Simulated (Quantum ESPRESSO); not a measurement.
Field gradients of LaAlH6 from a PBE PAW density (pw.x of a modified build of Quantum ESPRESSO, JTH datasets) with the all-electron reconstruction of Petrilli and co-workers. The input of pw.x:

```
&CONTROL
  calculation = 'scf'
  prefix = 'x'
  pseudo_dir = './pseudo'
  outdir = './out'
  tprnfor = .true.
/
&SYSTEM
  ibrav = 0
  nat = 8
  ntyp = 3
  ecutwfc = 60
  ecutrho = 240
  occupations = 'fixed'
  nbnd = 14
/
&ELECTRONS
  conv_thr = 1e-11
/
ATOMIC_SPECIES
La 138.905 La.GGA_PBE-JTH.UPF
Al 26.982 Al.GGA_PBE-JTH.UPF
H 1.008 H.GGA_PBE-JTH.UPF
CELL_PARAMETERS angstrom
    3.241709885597     1.871602075084     2.118101300000
   -3.241709885597     1.871602075084     2.118101300000
   -0.000000000000    -3.743204150168     2.118101300000
ATOMIC_POSITIONS crystal
La     0.500000000000     0.500000000000     0.500000000000
Al    -0.000000000000     0.000000000000    -0.000000000000
H      0.939119240500     0.293800871800     0.293800871800
H      0.060880759500     0.706199128200     0.706199128200
H      0.293800871800     0.939119240500     0.293800871800
H      0.706199128200     0.060880759500     0.706199128200
H      0.293800871800     0.293800871800     0.939119240500
H      0.706199128200     0.706199128200     0.060880759500
K_POINTS automatic
5 5 5 0 0 0
```
The cell was made here from a computed Materials Project entry: strained by +1 % along the unique axis and by -0.5 % across it, atoms relaxed (PBE without dispersion, pw.x of Quantum ESPRESSO, symmetry kept). The parent is LaAlH6 in R-3m; whether this form has been observed was not checked. Stability against distortions was not tested. The run has no spin polarisation.

Vzz is the sum of three terms, each taken along its main axis: the smooth valence density, the ions (nucleus and frozen core) with the augmentation charges of all other spheres, and the all-electron minus smooth density in the atom's own sphere. The split hangs on the datasets.  Cores are frozen. Against all-electron runs on small test molecules, this scheme's |Vzz| missed by −7 % on Al, −3 to +1 % on H. La had no test against all-electron runs. Spin–orbit coupling is left out, a limit on La.

```json
[
 {"site": "La (atom 1)", "smooth valence density": "-0.008", "ions and other spheres": "0.013", "own sphere": "[?]", "Vzz (a.u.)": "[?]"},
 {"site": "Al (atom 2)", "smooth valence density": "-0.151", "ions and other spheres": "0.128", "own sphere": "[?]", "Vzz (a.u.)": "[?]"},
 {"site": "H (atoms 3, 4, 5, 6, 7, 8)", "smooth valence density": "-0.099", "ions and other spheres": "0.167", "own sphere": "[?]", "Vzz (a.u.)": "[?]"}
]
```

Problem. What belongs in the gaps?

Solution. 
- La (atom 1), own sphere: 0.227
- La (atom 1), Vzz (a.u.): 0.231
- Al (atom 2), own sphere: -0.182
- Al (atom 2), Vzz (a.u.): -0.205
- H (atoms 3, 4, 5, 6, 7, 8), own sphere: 0.000
- H (atoms 3, 4, 5, 6, 7, 8), Vzz (a.u.): 0.068
